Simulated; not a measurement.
A plane-wave DFT run (scalar-relativistic PAW potentials unless the input names others): input and command.

```yaml
crystal:
  lattice:
    - [0.0, 3.8759425102, 3.8759425102]
    - [3.8759425102, 0.0, 3.8759425102]
    - [3.8759425102, 3.8759425102, 0.0]
  atoms:
    - { symbol: Na, position: [0.0, 0.0, 0.0] }
    - { symbol: Au, position: [0.6248345695, 0.6248345695, 0.6248345695] }
    - { symbol: Au, position: [0.1254962914, 0.6248345695, 0.6248345695] }
    - { symbol: Au, position: [0.6248345695, 0.6248345695, 0.1254962914] }
    - { symbol: Au, position: [0.6248345695, 0.1254962914, 0.6248345695] }
basis:
  ecutwfc: 500
kpoints:
  mp_grid: { grid: [8, 8, 8] }
hamiltonian:
  xc: r2scan
scf:
  occupations: { method: gaussian, width: 0.1 }
  convergence: { dr2_threshold: 1.0e-16 }
  max_iter: 50
output:
  forces: true
  eigenvalues: true
  stress: true
```

```bash
dft run input.yaml --threads 2 --pin off --max-ram 5120MiB --backend cpu --events-out ev --progress --plain --runs-dir out
```

Abridged log:
```
Basis set: ecut = 500 eV, 2891 PW (Γ), exchange–correlation on 160×160×160 points (64 copies of the dense FFT grid, shifted against one another)
Bands: 51, of which v1, the nominal top of the filled ones, is band 43 counted from 1 (42 counted from 0)
Symmetry: 24 space group operations
k-points: 29 of 512 (time reversal used)
SCF iter   1: F=—  HF=-54143.441029 eV  |F-HF|=—  |Δ(HF+E_count)|=         —  Δρ=1.22e-2  dr2=1.85e-1  dr2_τ=4.12e-2  ethr=1.77e-3  ⟨swp⟩=6.2  Hψ=5252  notcnv=0  defer=12
SCF iter   2: F=—  HF=-54143.470689 eV  |F-HF|=—  |Δ(HF+E_count)|=   2.97e-2  Δρ=1.26e-2  dr2=1.67e-1  dr2_τ=2.42e-2  ethr=2.18e-4  ⟨swp⟩=2.0  Hψ=2965  notcnv=0  defer=80
SCF iter   3: F=—  HF=-54143.420248 eV  |F-HF|=—  |Δ(HF+E_count)|=   5.04e-2  Δρ=7.38e-4  dr2=9.19e-4  dr2_τ=9.12e-5  ethr=1.96e-4  ⟨swp⟩=2.1  Hψ=2266  notcnv=0  defer=80
SCF iter   4: F=—  HF=-54143.420325 eV  |F-HF|=—  |Δ(HF+E_count)|=   7.73e-5  Δρ=2.01e-4  dr2=4.26e-5  dr2_τ=3.92e-6  ethr=1.08e-6  ⟨swp⟩=2.0  Hψ=2642  notcnv=0  defer=80
SCF iter   5: F=—  HF=-54143.420349 eV  |F-HF|=—  |Δ(HF+E_count)|=   2.37e-5  Δρ=1.01e-4  dr2=2.94e-5  dr2_τ=1.70e-6  ethr=5.01e-8  ⟨swp⟩=2.0  Hψ=2168  notcnv=0  defer=80
SCF iter   6: F=—  HF=-54143.420344 eV  |F-HF|=—  |Δ(HF+E_count)|=   4.47e-6  Δρ=2.92e-5  dr2=2.02e-6  dr2_τ=1.80e-7  ethr=3.46e-8  ⟨swp⟩=2.0  Hψ=2050  notcnv=0  defer=80
SCF iter   7: F=—  HF=-54143.420289 eV  |F-HF|=—  |Δ(HF+E_count)|=   5.53e-5  Δρ=5.70e-6  dr2=3.92e-8  dr2_τ=3.41e-9  ethr=2.38e-9  ⟨swp⟩=2.0  Hψ=2048  notcnv=0  defer=80
SCF iter   8: F=—  HF=-54143.420289 eV  |F-HF|=—  |Δ(HF+E_count)|=   2.96e-8  Δρ=1.21e-6  dr2=1.69e-9  dr2_τ=1.50e-10  ethr=4.61e-11  ⟨swp⟩=2.0  Hψ=2054  notcnv=0  defer=80
SCF iter   9: F=—  HF=-54143.420289 eV  |F-HF|=—  |Δ(HF+E_count)|=   2.06e-9  Δρ=1.75e-7  dr2=2.42e-11  dr2_τ=3.11e-12  ethr=1.99e-12  ⟨swp⟩=2.0  Hψ=2142  notcnv=0  defer=80
SCF iter  10: F=—  HF=-54143.420289 eV  |F-HF|=—  |Δ(HF+E_count)|=  6.55e-11  Δρ=2.62e-8  dr2=8.06e-13  dr2_τ=1.02e-13  ethr=2.85e-14 (applied; sched 1.00e-12)  ⟨swp⟩=2.2  Hψ=2475  notcnv=0  defer=80
SCF iter  11: F=—  HF=-54143.420289 eV  |F-HF|=—  |Δ(HF+E_count)|=  3.64e-11  Δρ=4.10e-9  dr2=2.38e-14  dr2_τ=2.31e-15  ethr=9.48e-16 (applied; sched 1.00e-12)  ⟨swp⟩=2.0  Hψ=2046  notcnv=0  defer=80
SCF iter  12: F=—  HF=-54143.420289 eV  |F-HF|=—  |Δ(HF+E_count)|=  2.18e-11  Δρ=1.15e-9  dr2=1.62e-15  dr2_τ=1.90e-16  ethr=2.80e-17 (applied; sched 1.00e-12)  ⟨swp⟩=2.0  Hψ=2168  notcnv=0  defer=80
SCF iter  13: F=—  HF=-54143.420289 eV  |F-HF|=—  |Δ(HF+E_count)|=  3.64e-11  Δρ=7.20e-10  dr2=5.41e-16  dr2_τ=8.44e-17  ethr=1.90e-18 (applied; sched 1.00e-12)  ⟨swp⟩=2.1  Hψ=2475  notcnv=0  defer=80
SCF iter  14: F=-54143.420289 eV  HF=-54143.420289 eV  |F-HF|=4.37e-11  |Δ(HF+E_count)|=  2.91e-11  Δρ=1.86e-10  dr2=3.22e-17  dr2_τ=1.43e-18  ethr=1.00e-12  ⟨swp⟩=7.1  Hψ=5282  notcnv=0
SCF 1 converged in 14 iterations: F = -54143.420289 eV  dr2 = 3.22e-17
SCF converged after 14 iterations
Free energy (F): -54143.420289 eV
Harris-Foulkes:  -54143.420289 eV  (|F-HF|=4.37e-11)
Internal energy: -54143.413046 eV  (E = F + TS)
E sigma→0 (E₀):  -54143.416667 eV
Entropy (-TS):   -0.007243 eV (-1.449 meV/atom)
Fermi energy:    11.663282 eV
--- Forces (eV/Å), atoms counted from 1 ---
  atom   1  Na     0.00000000     0.00000000     0.00000000
  atom   2  Au    -0.00006730    -0.00006730    -0.00006730
  atom   3  Au    -0.00006730     0.00006730     0.00006730
  atom   4  Au     0.00006730     0.00006730    -0.00006730
  atom   5  Au     0.00006730    -0.00006730     0.00006730
--- Stress (GPa, compression-positive) ---
       -0.000011       0.000000       0.000000
        0.000000      -0.000011       0.000000
        0.000000       0.000000      -0.000011
  P = ⅓ Tr σ =  0.0000 GPa ( 0.000 kbar)
```

One setting here is needlessly strict: a threshold far tighter than needed (scf.convergence.dr2_threshold: not typed → 1e-16). It leaves the result as it was and can only cost iterations: the run converged in 14 SCF iterations with an energy at zero smearing within 0.01 meV/atom of the reference's, pressure 0.00 GPa, largest force 0.000 eV/Å, no gap on the mesh. A reference run on usual settings, whose relaxation ended at this geometry, converged, and the end of its own relaxation has pressure 0.00 GPa, largest force 0.000 eV/Å, no gap on the mesh.

The run took 11 s on 2 threads of Intel(R) Xeon(R) Platinum 8559C (Emerald Rapids), with other jobs on the host, peak memory 0.72 GiB.